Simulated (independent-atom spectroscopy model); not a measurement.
# Simulated characterisation of CaNiN

Density 4.167 g/cm³ (from a cell in the Crystallography Open Database); formula mass 113 g/mol; mass fractions Ca 35.5 %, Ni 52.0 %, N 12.4 %.

**X-ray fluorescence.** Simulated primary fluorescence of a thick homogeneous sample (Sherman equation, xraylib cascade cross sections); no secondary enhancement or detector response. Only a fixed set of main lines is modelled (Kα, Kβ; from Sc Lℓ, Lη, Lα, Lβ1-4,6,15, Lγ1-3; from Gd Mα and Mβ, which are rough), and Siegbahn partners within 80 eV are merged at their weighted mean. Lines under 1 keV or 0.3 % are left out.

Conditions: 30 keV photons, incidence 45°, take-off 45° from the surface.

| energy (keV) | assignment | relative intensity | depth (μm) |
| --- | --- | --- | --- |
| 3.690 | Ca Kα1,2 | 4.2 | 6.0 |
| 4.013 | Ca Kβ1,3 | 0.66 | 7.5 |
| 7.472 | Ni Kα1,2 | 100.0 | 15 |
| 8.265 | Ni Kβ1,3 | 17.5 | 19 |

The depth is the 1/e sampling depth of each line in this geometry.

**X-ray optical constants.** Calculated from Henke scattering factors for independent atoms, n = 1 − δ + iβ; rough below about 100 eV and near edges. The attenuation length counts photoabsorption alone, and no critical angle is given where β exceeds 0.3 δ.

```tsv
hν (eV)	δ	β	attenuation length (μm)	critical angle (°)
202	1.083e-02	4.827e-03	0.101	–
392	2.996e-03	1.933e-03	0.130	–
834	7.564e-04	2.130e-04	0.555	2.23
1740	2.757e-04	4.704e-05	1.21	1.35
4990	3.312e-05	2.616e-06	7.56	0.466
5414.7	2.824e-05	1.938e-06	9.40	0.431
6403.8	2.019e-05	1.040e-06	14.8	0.364
6930.3	1.718e-05	7.732e-07	18.4	0.336
8047.8	1.242e-05	4.394e-07	27.9	0.286
9251.7	9.694e-06	7.747e-07	13.8	0.252
```

The total electron density is 1.22 per Å³.

**Electron mean free paths.** Computed with TPP-2M (inelastic) and free-atom Dirac partial waves (elastic, transport); the effective attenuation length for overlayers is L = λ(1 − 0.738 ω) with albedo ω = λ/(λ + λ_tr). The TPP-2M gap parameter is set to 0, which shortens the paths if the solid is an insulator. Both formulas are extrapolated above 2 keV.

TPP-2M valence count per formula unit: 17; free-electron plasmon energy 22.8 eV.

| energy (eV) | inelastic λ (nm) | elastic (nm) | transport (nm) | albedo | attenuation length (nm) |
| --- | --- | --- | --- | --- | --- |
| 100 | 0.520 | 0.300 | 0.687 | 0.431 | 0.355 |
| 200 | 0.693 | 0.407 | 1.16 | 0.375 | 0.502 |
| 700 | 1.57 | 0.826 | 4.74 | 0.249 | 1.28 |
| 1200 | 2.36 | 1.16 | 9.93 | 0.192 | 2.02 |
| 1900 | 3.38 | 1.56 | 19.3 | 0.149 | 3.01 |
| 2630 | 4.40 | 1.95 | 31.5 | 0.122 | 4.00 |
| 3000 | 4.90 | 2.14 | 38.5 | 0.113 | 4.49 |
| 8000 | 11.1 | 4.46 | 185 | 0.056 | 10.6 |

**Photoelectron survey.** Simulated without chemical shifts from Dirac-Slater cross sections, dipole angular factors and TPP-2M paths; analyser transmission is flat. The TPP-2M gap parameter is set to 0, which shortens the paths if the solid is an insulator. At this photon energy non-dipole terms are ignored and TPP-2M is extrapolated. Listed are full shells bound by more than 14 eV, with kinetic energy above 150 eV and area above 1 % of the strongest (a doublet is listed only if both partners pass the cuts on binding and kinetic energy, and then whole if its stronger partner passes 1 %); Auger lines and the 2s levels of N, O and F are left out, and shallow levels are bands in real solids.

Conditions: photon energy 9251.7 eV, 54.7° between source and analyser.

Peaks as binding energy (eV) (assignment, relative intensity): 44.3 (Ca 3s, 1.5), 66.2 (Ni 3p3/2, 2.2), 68.0 (Ni 3p1/2, 1.2), 110.8 (Ni 3s, 5.3), 346.2 (Ca 2p3/2, 2.4), 349.7 (Ca 2p1/2, 1.3), 401.6 (N 1s, 2.2), 438.4 (Ca 2s, 10.9), 852.7 (Ni 2p3/2, 15.4), 870.0 (Ni 2p1/2, 8.4), 1008.6 (Ni 2s, 33.3), 4038.5 (Ca 1s, 100.0), 8333.0 (Ni 1s, 77.8).
